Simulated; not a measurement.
Relaxed hypothetical PdGe (rock salt):

```xyz
2
Lattice="0.0000 2.5641 2.5641 2.5641 0.0000 2.5641 2.5641 2.5641 0.0000" Properties=species:S:1:pos:R:3 pbc="T T T"
Ge     0.0000     0.0000     0.0000
Pd     2.5641     2.5641     2.5641
```

All values below come from PBEsol (plane waves to 420 eV, PAW, scalar-relativistic). k mesh 13×13×13 (Γ-centred), Fermi-Dirac smearing 0.05 eV. With partly filled bands, energies and forces of such displacements shift with the k mesh and the smearing. PdGe is run without spin polarisation. PdGe was placed on the rocksalt prototype; in this space group it isn't among the measured cells at hand, so it is a hypothetical phase, unless it forms under other conditions; the measured ambient cells at hand have space group No. 62. PdGe was relaxed with its symmetry unable to fall.

One atom of the cell was then moved (with its periodic images), all else fixed, and the forces (eV/Å) came out as:

| atom | Fx | Fy | Fz |
|---|---|---|---|
| Ge1 | -0.825 | 0.000 | 0.000 |
| Pd2 | 0.825 | 0.000 | 0.000 |

With two atoms only their relative shift counts; take Pd2 as fixed.

Q: By which vector (Å) was Ge1 moved?

A: By (0.21, 0.00, 0.00), 0.21 Å in all.

(For displaced atoms, the force is minus the slope of the energy, and its curvature is a force constant, which sets phonon frequencies.)
